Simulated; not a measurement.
BaMg2P2 in space group P-3m1 (No. 164; Ba on 1a, Mg on 2d, P on 2d) at seven volumes, r²SCAN in a plane-wave PAW code, shape and atoms relaxed at each. One row is withheld.

| V (Å³/atom) | P (GPa) |
|---|---|
| 22.873 | 6.27 |
| 23.627 | 3.85 |
| 24.382 | 1.77 |
| 25.136 | 0.00 |
| 25.890 | ? |
| 26.644 | -2.83 |
| 27.398 | -3.94 |

**Question.** Fit the shown pressures and predict the withheld one.

**Answer.** Third-order Birch–Murnaghan: P = (3/2)B₀(x^(7/2) − x^(5/2))[1 + (3/4)(B′ − 4)(x − 1)] with x = (V₀/V)^(2/3). Least squares on the six rows gives V₀ = 25.135 Å³/atom, B₀ = 54.68 GPa, B′ = 4.14. At V = 25.890, x = 0.9805 and P = -1.52 GPa. The run itself gave -1.52 GPa.

The workflow started from a Materials Project entry (that database holds measured and hypothetical structures alike); the Crystallography Open Database copy checked does not list it. Whether it is the stable phase at ambient conditions was not checked. Symmetry was held in the r²SCAN relaxation; its stability against distortions is not shown here. Spin–orbit coupling is left out wherever it is not named.

Potentials: the later of the program's two PAW sets.
